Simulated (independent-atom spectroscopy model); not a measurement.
Calculated thin-foil intensities (RBEB ionisation, xraylib yields and rates) for an ideal detector. Only a fixed set of main lines is modelled (Kα, Kβ; from Sc Lℓ, Lη, Lα, Lβ1-4,6,15, Lγ1-3; from Gd Mα and Mβ, which are rough), and Siegbahn partners within 80 eV are merged at their weighted mean. Lines under 0.5 % are left out. Conditions: 80 keV beam, spectrum up to 20 keV.

Question: Every element of the compound shows at least one peak. Which elements are present, and in what ratio?

```csv
energy (keV),relative intensity
1.037,2.0
1.068,0.75
1.188,40.4
1.219,17.1
1.291,2.2
2.307,72.1
2.464,4.5
4.289,3.9
4.730,1.2
4.838,100.0
5.263,43.8
5.276,6.6
5.363,10.1
5.434,0.89
5.613,16.2
6.054,7.3
6.335,3.9
9.876,26.8
10.980,3.8
```

In this model the signal per atom, relative to the largest, is 1.00 for the peak at 1.188, 0.892 for the peak at 2.307, 0.824 for the peak at 4.838.

Answer: Ce₃GeS₂. Assignments: 1.037 Ge Lℓ, 1.068 Ge Lη, 1.188 Ge Lα1,2, 1.219 Ge Lβ1, 1.291 Ge Lβ3,4, 2.307 S Kα1,2, 2.464 S Kβ1,3, 4.289 Ce Lℓ, 4.730 Ce Lη, 4.838 Ce Lα1,2, 5.263 Ce Lβ1, 5.276 Ce Lβ4, 5.363 Ce Lβ3, 5.434 Ce Lβ6, 5.613 Ce Lβ2,15, 6.054 Ce Lγ1, 6.335 Ce Lγ2,3, 9.876 Ge Kα1,2, 10.980 Ge Kβ1,3. Intensity over signal per atom gives Ge 40.4/1.00 ≈ 40, S 72.1/0.892 ≈ 81, Ce 100.0/0.824 ≈ 120, in the ratio 1 : 2 : 3.
